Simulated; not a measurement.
Here is the system:

NaMgF$_{3}$ (cubic perovskite, space group No. 221), a = 3.907 Å, b = 3.907 Å, c = 3.907 Å, α = 90.00°, β = 90.00°, γ = 90.00°.

This is the PBEsol-relaxed structure.

Problem. All from the unnamed program at the PBEsol level (PAW), unless another level is named. Estimate the electronic dielectric constant ε∞ (DFPT).

Solution. 1.96.

Problem. Next, the Born charges (a third of the trace)?

Solution. Na +1.14, Mg +1.92, F -1.02 e.

Space group Pm-3m (cubic perovskite). The first step of the workflow began from a Materials Project structure, measured or hypothetical; the Crystallography Open Database copy checked does not list it. COD files the formula under space group No. 62, so this cell is another polymorph or a model. Its standing as an ambient phase is unchecked. Symmetry was held in the PBEsol relaxation. At this level the phase is dynamically unstable (imaginary phonons).

Potentials: the later of the program's two PAW sets.
